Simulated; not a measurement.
**Is this Al₂BN₃ stable against decomposition?**

Method: DFT PBE, scalar-relativistic, plane waves, PAW. All cells share a 420 eV cutoff and Γ-centred k meshes spaced at most about 0.3 Å⁻¹ (2π included). No spin polarisation.

Formation energies are uncorrected and refer to the elements' standard structures at the same level (N₂ as a molecule).

These are static total energies at zero pressure. Weakly bound directions are ill-defined at this level, which has no dispersion term (Al2BN3 P6_3/mmc, BN P6_3/mmc).

The competitors are the elements and 6 reference phases of this chemical system (from databases or known types, among them AlBN2, AlN, B13N2, BN), relaxed at the same level; other known phases may be missing.

The candidate was reached from: B/Al ordered on a cell of BN.

```
Al B N
1.0
     2.96931    0.00000    0.00000
    -1.48466    2.57150    0.00000
     0.00000    0.00000   27.64041
Al B N
4 2 6
Direct
  0.66667 0.33333 0.08139
  0.66667 0.33333 0.41861
  0.33333 0.66667 0.91861
  0.33333 0.66667 0.58139
  0.66667 0.33333 0.75000
  0.33333 0.66667 0.25000
  0.00000 0.00000 0.08149
  0.00000 0.00000 0.41852
  0.00000 0.00000 0.75000
  0.00000 0.00000 0.91851
  0.00000 0.00000 0.25000
  0.00000 0.00000 0.58149
```

**Question.** Where does it stand against these competitors?

**Answer.** Not stable. Its formation energy is -0.456 eV/atom. The lowest competing mixture at this composition is this:

| phase | space group | source | share of atoms | ΔE_f (eV/atom) |
| --- | --- | --- | --- | --- |
| AlN | P6_3mc (No. 186) | COD | 0.6667 | -1.368 |
| BN | P6_3/mmc (No. 194) | Materials Project | 0.3333 | -1.252 |

The mixture lies at -1.329 eV/atom, and the candidate lies 0.87 eV/atom above it. The candidate matches no cell in the subsets of the Crystallography Open Database and the Materials Project at hand. The margin is far too high for a likely synthesis.
